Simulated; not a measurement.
Here is the system:

YCuO$_{2}$:
```cif
data_Cu3O6Y3
_chemical_formula_sum 'Y3 Cu3 O6'
_space_group_name_H-M_alt 'R-3m :H'
_space_group_IT_number 166
_space_group_name_Hall '-R 3 2"'
_cell_length_a 3.55524
_cell_length_b 3.55524
_cell_length_c 17.12405
_cell_angle_alpha 90.000
_cell_angle_beta 90.000
_cell_angle_gamma 120.000
loop_
_atom_site_label
_atom_site_type_symbol
_atom_site_symmetry_multiplicity
_atom_site_Wyckoff_symbol
_atom_site_fract_x
_atom_site_fract_y
_atom_site_fract_z
_atom_site_occupancy
Y1 Y 3 b 0.00000 0.00000 0.50000 1
Cu1 Cu 3 a 0.00000 0.00000 0.00000 1
O1 O 6 c 0.00000 0.00000 0.10671 1
```
(The calculation used a cell of 4 atoms; values per cell refer to that cell.)

This is the PBE-relaxed structure.

### Question
All from PBE in a plane-wave PAW code, unless another level is named. Give the band gap.

### Answer
2.66 eV (indirect).

### Question
What about the weight of the valence-edge state by species (Voronoi cells)?

### Answer
Cu 65 %, O 34 %.

### Question
Give the valence-band maximum.

### Answer
at T.

The first step of the workflow began from a Materials Project structure, measured or hypothetical; the Crystallography Open Database copy checked does not list it. Its standing as an ambient phase is unchecked. The PBE relaxation kept the symmetry of its start; whether a distortion lowers the energy is not shown. No spin polarisation was allowed. No Hubbard U is applied. Scalar-relativistic: spin–orbit coupling is off unless named, which matters more the heavier the elements.

Potentials: the later of the program's two PAW sets.
